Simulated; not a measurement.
AgW:
```
AgW
1.0
    3.19422     0.00000     0.00000
    0.00000     3.19422     0.00000
    0.00000     0.00000     3.19422
Ag W
1 1
Direct
  0.00000   0.00000   0.00000
  0.50000   0.50000   0.50000
```

Relaxed with r²SCAN. Special points in fractions of this cell's reciprocal vectors: Γ (0.000, 0.000, 0.000); X (0.000, 0.500, 0.000); M (0.500, 0.500, 0.000); R (0.500, 0.500, 0.500).

Problem. List the band energies nearest the Fermi level at these points for plane-wave PAW r²SCAN with spin–orbit coupling.

Solution. In eV from the Fermi level; about four levels below and three above (degenerate sets whole), none deeper than 8.9 eV; points with the same levels are listed once.

```json
[
 {"k": "Γ", "below": "-0.92 -0.92 -0.92 -0.92", "above": "2.44 2.44 2.44 2.44"},
 {"k": "X", "below": "-0.48 -0.48 -0.11 -0.11", "above": "1.98 1.98 3.76 3.76"},
 {"k": "M", "below": "-0.35 -0.35 -0.30 -0.30", "above": "0.23 0.23 2.02 2.02"},
 {"k": "R", "below": "-3.27 -3.27 -3.27 -3.27 -3.21 -3.21", "above": "3.45 3.45 3.45 3.45"}
]
```

Space group Pm-3m (CsCl type). The start of the workflow was typed in or built on a structure type; neither database checked (COD, Materials Project) lists it. Its standing as an ambient phase is unchecked. Symmetry was held in the r²SCAN relaxation. At this level the phase is mechanically unstable. The run is not spin-polarised. Silver and tungsten are practically immiscible, so this is a hypothetical compound, and being mechanically unstable it is not even metastable in this structure.

Potentials: the earlier of the program's two PAW sets.
